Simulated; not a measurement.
Profile along the Mo–Mo line in VMo (space group Cmmm)

VMo (space group Cmmm)

Space group Cmmm (No. 65); a = 3.051 Å, b = 4.395 Å, c = 4.207 Å, α = 90.00°, β = 90.00°, γ = 90.00°

```json
[
 {"atom": "V", "site": "2c", "symmetry": "mmm", "x": "0.0000", "y": "0.5000", "z": "0.5000"},
 {"atom": "Mo", "site": "2a", "symmetry": "mmm", "x": "0.0000", "y": "0.0000", "z": "0.0000"}
]
```
(The calculation used a cell of 2 atoms; values per cell refer to that cell.)

Fields along a shortest Mo–Mo line of a (110) plane (2.68 Å), from Mo to Mo, interpolated on the slice's grid (step about 0.1 Å). Calculation: PBEsol (plane waves to 420 eV, PAW, scalar-relativistic). k mesh 18×18×11. Inside the PAW spheres the values are not all-electron values, and peaks at nuclei hang on which shells count as valence. This structure of VMo comes from the Materials Project and wasn't matched to a measured cell, so whether it has been observed is unchecked. VMo is run without spin polarisation. VMo was relaxed with its symmetry unable to fall.

| distance from Mo (Å) | valence electron density (e/Å³) | electron localisation function |
|---|---|---|
| 0.00 | 6.37 | x |
| 0.27 | 6.59 | x |
| 0.54 | 4.70 | 0.75 |
| 0.80 | 1.72 | 0.57 |
| 1.07 | 0.57 | 0.26 |
| 1.34 | 0.40 | 0.28 |
| 1.61 | 0.57 | 0.26 |
| 1.88 | 1.72 | 0.57 |
| 2.14 | 4.70 | 0.75 |
| 2.41 | 6.59 | x |
| 2.68 | 6.37 | x |

x: too close to a nucleus for the ELF to mean much.

Density on the Mo–Mo line (2.68 Å) at its midpoint: 0.40 e/Å³. ELF at that point: 0.28.
